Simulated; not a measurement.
Problem. Each is relaxed and computed with an electronic-structure code at the PBEsol level (PAW). Which is the only metal?
A. Sr2ZrTiO6, P4/mmm (Pearson symbol tP10)
B. CaTiO3, R3c (Ca on 6a, Ti on 6a, O on 18b)
C. SiC3, P-4m2 (C on 1a, C on 2g, Si on 1c)
D. TiC, CsCl type

Solution. D, TiC, CsCl type. TiC: metal; CaTiO3: gap 2.85 eV (indirect); Sr2ZrTiO6: gap 1.84 eV (indirect); SiC3: gap 1.15 eV (indirect). Constructed cells (a structure type filled with these elements, in neither database checked): TiC, CsCl type. Typed or built starts, not in the databases checked: CaTiO3, R3c (Ca on 6a, Ti on 6a, O on 18b); Sr2ZrTiO6, P4/mmm (Pearson symbol tP10); SiC3, P-4m2 (C on 1a, C on 2g, Si on 1c). Not the usual ambient phase: TiC, CsCl type. Began spin-polarised and lost the moments: CaTiO3, R3c (Ca on 6a, Ti on 6a, O on 18b); Sr2ZrTiO6, P4/mmm (Pearson symbol tP10). Unstable at this level: TiC, CsCl type; Sr2ZrTiO6, P4/mmm (Pearson symbol tP10). All cells were relaxed under the symmetry of their starts (and spin orders); stability against distortions was not tested throughout. Rows with no word on spin ran without spin polarisation. Scalar-relativistic: spin–orbit coupling is off unless named, which matters more the heavier the elements.

Potentials: the earlier of the program's two PAW sets. The files were generated under PBE; for other functionals the program regenerates the frozen cores, and for LDA and PBEsol the local potential too.
